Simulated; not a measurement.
GaAs (space group I-4m2)

```xyz
2
Lattice="-2.5424 2.5428 1.4145 2.5424 -2.5428 1.4145 2.5424 2.5428 -1.4145" Properties=species:S:1:pos:R:3 pbc="T T T"
Ga     0.0000     2.5428     0.4302
As     0.0000     0.0000     2.5530
```

The slice is a (010) plane (indices of the conventional cell) through the point (0.902, 0.902, 0.000) (fractional), spanned by u = [110] and v = [011] in vectors of this cell: u (2.83 Å) and v (5.08 Å, at 90° to u). It covers one period; positions are fractions (u, v).

Method: PBEsol (plane waves to 420 eV, PAW, scalar-relativistic). k mesh 19×19×19. Near the nuclei the fields are pseudised (PAW); where an atom keeps semicore shells as valence, they peak there. GaAs was relaxed with its symmetry unable to fall. The relaxation of GaAs began in Imm2 and ended in this group. This structure of GaAs comes from the Materials Project and wasn't matched to a measured cell, so whether it has been observed is unchecked; the measured ambient cells at hand have space group No. 216.

Three fields on this plane, each scaled to ten steps between its own extremes (0 low, 9 high; the total valence density on a logarithmic scale, the potential cut 8 eV below its top; x marks points blanked near nuclei; v = 0 in the bottom row):

Map A
```
|xxxx0660xxx|
|xxxx3883xxx|
|xxx179961xx|
|00379998630|
|56899987655|
|58999751003|
|068974xxxxx|
|x2785xxxxxx|
|xx563xxxxxx|
|xx562xxxxxx|
|xx563xxxxxx|
|x2785xxxxxx|
|068974xxxxx|
|58999751003|
|56899987655|
|00379998630|
|xxx179961xx|
|xxxx3883xxx|
|xxxx0660xxx|
|xxxx0660xxx|
```

Map B
```
|xxxx7557xxx|
|xxxx6447xxx|
|xxx742268xx|
|99751014799|
|87520013578|
|55310012234|
|233111xxxxx|
|x2332xxxxxx|
|xx342xxxxxx|
|xx342xxxxxx|
|xx342xxxxxx|
|x2332xxxxxx|
|233111xxxxx|
|55310012234|
|87520013578|
|99751014799|
|xxx742268xx|
|xxxx6447xxx|
|xxxx7557xxx|
|xxxx7667xxx|
```

Map C
```
|xxxx8558xxx|
|xxxx6446xxx|
|xxx742258xx|
|98631013689|
|65310013567|
|53100136777|
|741014xxxxx|
|x5223xxxxxx|
|xx335xxxxxx|
|xx435xxxxxx|
|xx335xxxxxx|
|x5223xxxxxx|
|741014xxxxx|
|53100136777|
|65310013567|
|98631013689|
|xxx742258xx|
|xxxx6446xxx|
|xxxx8558xxx|
|xxxx9669xxx|
```

Q: Assign the maps to these fields: electron localisation function (ELF); valence electron density; electrostatic potential energy of an electron, from the cell's mean.

A: A is the electrostatic potential energy of an electron, from the cell's mean; B is the electron localisation function (ELF); C is the valence electron density.
